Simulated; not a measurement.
**Property card for ZrRu**

ZrRu:
```cif
data_Ru4Zr4
_chemical_formula_sum 'Ru4 Zr4'
_space_group_name_H-M_alt 'Fm-3m'
_space_group_IT_number 225
_space_group_name_Hall '-F 4 2 3'
_cell_length_a 5.28712
_cell_length_b 5.28712
_cell_length_c 5.28712
_cell_angle_alpha 90.000
_cell_angle_beta 90.000
_cell_angle_gamma 90.000
loop_
_atom_site_label
_atom_site_type_symbol
_atom_site_symmetry_multiplicity
_atom_site_Wyckoff_symbol
_atom_site_fract_x
_atom_site_fract_y
_atom_site_fract_z
_atom_site_occupancy
Ru1 Ru 4 a 0.00000 0.00000 0.00000 1
Zr1 Zr 4 b 0.50000 0.50000 0.50000 1
```
(The calculation used a cell of 2 atoms; values per cell refer to that cell.)

Space group Fm-3m (No. 225), rock salt; conventional cell a = 5.287 Å, b = 5.287 Å, c = 5.287 Å, α = 90.00°, β = 90.00°, γ = 90.00°.

Method: plane-wave PAW PBEsol. The cell and atoms are relaxed at this level. Other levels are named where they apply.

**Cell and energy**

```json
{
 "volume_per_atom": "18.47 Å³",
 "density": "8.64 g/cm³",
 "Formation energy from the elements (no fitted shifts)": "0.100 eV/atom"
}
```

**Electronic structure**

```json
{
 "electronic_character": "no gap without spin–orbit coupling; a small gap opens with it",
 "Density of states at the Fermi level": "0.13 states/eV per atom (mean over ±0.08 eV)",
 "Gap with spin–orbit coupling": "about 0.14 eV on the mesh and path"
}
```

**Mechanics**

```json
{
 "Bulk modulus (Birch–Murnaghan fit)": "154 GPa",
 "Pressure derivative B′": "4.2",
 "Elastic constants (relaxed ions, GPa)": "C11 = 278, C12 = 91.2, C44 = -22.2",
 "mechanical_stability": "unstable (C has a negative eigenvalue)"
}
```

**Phonons**

```json
{
 "highest_zone_centre_frequency": "170 cm⁻¹",
 "zone_centre_stability": "no imaginary mode at Γ"
}
```

The start of the workflow was typed in or built on a structure type; neither database checked (COD, Materials Project) lists it. COD files the formula under space group No. 221. This rock-salt cell is hypothetical, and its negative C44 means that it is unstable to shear at this level. The cell was relaxed with PBEsol under the symmetry of its start. No spin polarisation was allowed. As this level gives no gap, shear constants depend on the k-mesh and smearing (Fermi–Dirac, 0.1 eV here). As this level gives no gap, phonon frequencies hold no LO–TO term and depend on the k-mesh and smearing (Fermi–Dirac, 0.1 eV here). The references are the lowest solids computed at this level, not always the standard phases. Scalar-relativistic: spin–orbit coupling is off unless named, which matters more the heavier the elements.

Potentials: the earlier of the program's two PAW sets. The files were generated under PBE; for other functionals the program regenerates the frozen cores, and for LDA and PBEsol the local potential too.
